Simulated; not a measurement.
GaAs (wurtzite, P6_3mc) at seven volumes, DFT-PBEsol with PAW potentials, shape and atoms relaxed at each. One row is withheld.

```json
[
 {"V (Å³/atom)": "20.603", "P (GPa)": "8.11"},
 {"V (Å³/atom)": "21.283", "P (GPa)": "4.94"},
 {"V (Å³/atom)": "21.962", "P (GPa)": "?"},
 {"V (Å³/atom)": "22.641", "P (GPa)": "0.00"},
 {"V (Å³/atom)": "23.320", "P (GPa)": "-1.91"},
 {"V (Å³/atom)": "23.999", "P (GPa)": "-3.51"},
 {"V (Å³/atom)": "24.679", "P (GPa)": "-4.79"}
]
```

Q: Fit the shown pressures and predict the withheld one.

A: Third-order Birch–Murnaghan: P = (3/2)B₀(x^(7/2) − x^(5/2))[1 + (3/4)(B′ − 4)(x − 1)] with x = (V₀/V)^(2/3). Least squares on the six rows gives V₀ = 22.638 Å³/atom, B₀ = 68.65 GPa, B′ = 4.83. At V = 21.962, x = 1.0204 and P = 2.24 GPa. The run itself gave 2.26 GPa.

The workflow started from a Materials Project entry (that database holds measured and hypothetical structures alike); the Crystallography Open Database copy checked does not list it. It is not the phase usual at ambient conditions (space group No. 216). Symmetry was held in the PBEsol relaxation; whether a distortion lowers the energy is not shown.

Potentials: the earlier of the program's two PAW sets. The files were generated under PBE; for other functionals the program regenerates the frozen cores, and for LDA and PBEsol the local potential too.
